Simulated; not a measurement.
Starting cell, Ge (space group I4_1/amd):

```
Ge
1.0
   -5.07762     5.07762     2.77878
    0.00000     0.00000     2.77878
    0.00000     5.07762     0.00000
Ge
4
Cartesian
 -2.53881   5.07762   3.47347
  0.00000   2.53881   2.08408
 -5.07762   5.07762   4.16817
 -2.53881   2.53881   2.77878
```

A phonon eigenvector at M = (0.5, 0.5, 0.5) is frozen into this cell: atom i moves by Q times the vector below, so Q is the largest atomic displacement, in Å. The cell is held. It is one choice among 2 degenerate patterns. (q is in reciprocal vectors of the primitive cell; the cell shown is doubled to hold the pattern.)

```json
[
 {"atom": "Ge1", "x": "0.000", "y": "-1.000", "z": "0.000"},
 {"atom": "Ge2", "x": "0.000", "y": "1.000", "z": "0.000"},
 {"atom": "Ge3", "x": "0.000", "y": "1.000", "z": "0.000"},
 {"atom": "Ge4", "x": "0.000", "y": "-1.000", "z": "0.000"}
]
```

The numbers are results of LDA (plane waves to 420 eV, PAW, scalar-relativistic), not measurements. k mesh 19×19×19 (Γ-centred), Fermi-Dirac smearing 0.05 eV. E stands for the smeared free energy. With partly filled bands, energies and forces of such displacements shift with the k mesh and the smearing. Ge was relaxed with its symmetry unable to fall. This structure of Ge comes from the Materials Project and wasn't matched to a measured cell, so whether it has been observed is unchecked; the measured ambient cells at hand have space group No. 227. ΔE is measured from the undisplaced structure. The last digit holds for this mesh only.

| Q (Å) | ΔE (meV/cell) |
|---|---|
| -0.2800 | 151.0 |
| -0.2333 | 104.6 |
| -0.1867 | 66.6 |
| -0.1400 | 37.2 |
| -0.0933 | withheld |
| -0.0467 | 4.1 |
| 0.0000 | 0.0 |
| 0.0467 | 4.1 |
| 0.0933 | withheld |
| 0.1400 | 37.2 |
| 0.1867 | 66.6 |
| 0.2333 | 104.6 |
| 0.2800 | 151.0 |

Q: Fit an even polynomial form (powers 2, 4) to the given rows and predict ΔE at Q = -0.0933.

A: Least squares on the 11 given rows: ΔE = (1899)·Q² + (354.0)·Q⁴, in meV/cell with Q in Å; root-mean-square residual 0.11 meV/cell. At -0.0933 the fit gives 16.6 meV/cell; the calculation gives 16.4 meV/cell, so the interpolation is off by 0.2 (+1.2 %). The quadratic term alone would give 16.5 meV/cell.

(For displaced atoms, the force is minus the slope of the energy, and its curvature is a force constant, which sets phonon frequencies.)
